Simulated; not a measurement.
C4H:
```xyz
10
Lattice="2.5278 0.0000 0.0000 -1.2639 2.1892 0.0000 0.0000 0.0000 44.0000" Properties=species:S:1:pos:R:3 pbc="T T F"
C      0.0000     1.4594    18.6714
C      1.2639     0.7297    19.1588
C      1.2639     0.7297    20.7122
C      0.0000     0.0000    21.2264
C      0.0000     0.0000    22.7736
C      0.0000     1.4594    23.2878
C      0.0000     1.4594    24.8412
C      1.2639     0.7297    25.3286
H      0.0000     1.4594    17.5623
H      1.2639     0.7297    26.4377
```
The layer is periodic in x and y and isolated along z.

In-plane strain on the PBE-relaxed layer, atoms relaxed; PBE (plane waves, PAW). Band edges on the k-mesh, from the upper vacuum level. Strained cells keep their symmetry and size, so buckling under compression is not allowed; words on stability below refer to the unstrained layer.

```tsv
strain x / y (%)	ΔE (meV/atom)	tension xx (N/m)	tension yy (N/m)	thickness (Å)	VBM (eV)	CBM (eV)
-4 / -4	62.9	-49.79	-49.79	8.92	-3.30	-1.04
-2 / -2	15.0	-22.65	-22.65	8.90	-3.52	-0.96
-1 / 0	1.7	-9.86	-0.79	8.88	-3.61	-0.91
0 / 0	0.0	-0.01	-0.01	8.88	-3.69	-0.89
1 / 0	1.6	9.22	0.73	8.87	-3.68	-0.88
2 / 2	13.5	18.70	18.70	8.86	-3.81	-0.83
4 / 4	51.4	33.98	33.98	8.84	-3.90	-0.79
```

Space group P-3m1 (diamond (111) sheet of 4 bilayers). The layer was typed in or built on a layer type; whether it exists free-standing was not checked. Symmetry was held in the PBE relaxation; whether a distortion lowers the energy is not shown.

Potentials: the later of the program's two PAW sets.

Edges and masses are those of Kohn–Sham bands, whose gap is no quasiparticle gap.
